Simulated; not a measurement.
The relaxed structure here is a generated cell of TaAs: the first start was made by a random draw of sites in a space group, and the end was not matched to a known phase here, so it may be hypothetical. Known forms of TaAs include space group No. 109.

The end point of a relaxation of TaAs. Space group P6mm (No. 183). Level of theory: r2SCAN (plane waves to 500 eV, PAW, scalar-relativistic).

Space group P6mm (No. 183); a = b = 5.464 Å, c = 5.512 Å, α = β = 90.00°, γ = 120.00°

| atom | site | symmetry | x | y | z |
|---|---|---|---|---|---|
| As | 3c | 2mm | 0.5000 | 0.5000 | 0.4599 |
| As | 1a | 6mm | 0.0000 | 0.0000 | 0.8257 |
| Ta | 3c | 2mm | 0.5000 | 0.5000 | 0.9671 |
| Ta | 1a | 6mm | 0.0000 | 0.0000 | 0.3079 |

* **Volume per atom**: 17.81 Å³
* **Density**: 11.93 g/cm³
* **Band gap**: no gap (metallic)
* **Density of states at the Fermi level**: about 0.60 states/eV/atom (0.05 eV Fermi–Dirac broadening, 10×10×9 k-mesh)
* **Shortest distances**: As–Ta 2.66 Å; As–As 2.73 Å; Ta–Ta 2.73 Å
* **k-mesh**: 10×10×9

Band energies at high-symmetry points (eV from the Fermi level; labels of this space group; no spin-orbit coupling), from −5 eV up to 2.8 eV:

```json
[
 {"point": "Γ", "energies": "-3.09 -3.09 -3.02 -2.96 -2.96 -2.60 -2.12 -2.12 -1.60 -1.60 0.19 0.94 1.40 1.79 1.79"},
 {"point": "M", "energies": "-4.80 -4.66 -4.38 -3.45 -3.28 -2.95 -2.81 -2.07 -1.96 -1.51 -0.58 -0.40 -0.33 0.08 0.16 0.39 0.55 0.73 1.03 1.06 1.58 1.89 2.58 2.68"},
 {"point": "K", "energies": "-4.55 -4.48 -4.48 -4.12 -4.09 -4.09 -1.94 -1.94 -1.47 -1.32 -1.32 -0.49 -0.49 -0.39 0.37 0.60 0.60 1.65 1.65 1.84 1.84 1.86 2.29 2.75 2.75"},
 {"point": "A", "energies": "-4.20 -4.07 -4.07 -2.98 -2.98 -2.35 -2.35 -1.49 -1.49 -1.40 0.67 1.49 1.49 1.69 2.07 2.71"},
 {"point": "L", "energies": "-4.13 -4.07 -3.62 -2.88 -2.86 -2.08 -2.07 -1.65 -0.84 -0.65 -0.56 -0.45 -0.19 0.30 0.38 1.15 1.71 2.06 2.64"},
 {"point": "H", "energies": "-4.70 -4.70 -3.90 -3.81 -3.81 -2.28 -1.70 -1.70 -1.39 -1.14 -1.14 0.08 0.08 0.08 0.34 0.34 1.13 1.13 1.26 2.14 2.14 2.66"}
]
```

The calculation was run without spin polarisation, so magnetic order was not tested.

The run could not lose the symmetry of its start, so the end can be a saddle point.
